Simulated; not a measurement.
InSb (zinc blende), relaxed with PBE (plane waves, PAW): a = 6.635 Å, b = 6.635 Å, c = 6.635 Å, α = 90.00°, β = 90.00°, γ = 90.00°.

```
Item                  Result
--------------------  ------
ΔH_f (eV/atom)         -0.13
B₀ by P(V) fit (GPa)    36.7
```

Task: The same phase is relaxed and computed with LDA in the same code. What are the cell and these values now?

Result: a = 6.450 Å, b = 6.450 Å, c = 6.450 Å, α = 90.00°, β = 90.00°, γ = 90.00°.

ΔH_f (eV/atom): -0.09
B₀ by P(V) fit (GPa): 46.4

All cells were relaxed under the symmetry of their starts (and spin orders); stability against distortions was not tested throughout. Scalar-relativistic: spin–orbit coupling is off unless named, which matters more the heavier the elements.

Potentials: the earlier of the program's two PAW sets. The files were generated under PBE; for other functionals the program regenerates the frozen cores, and for LDA and PBEsol the local potential too.

The program is a plane-wave DFT code.

Formation energies count from the lowest solids of the elements computed at the same level, not from gases.
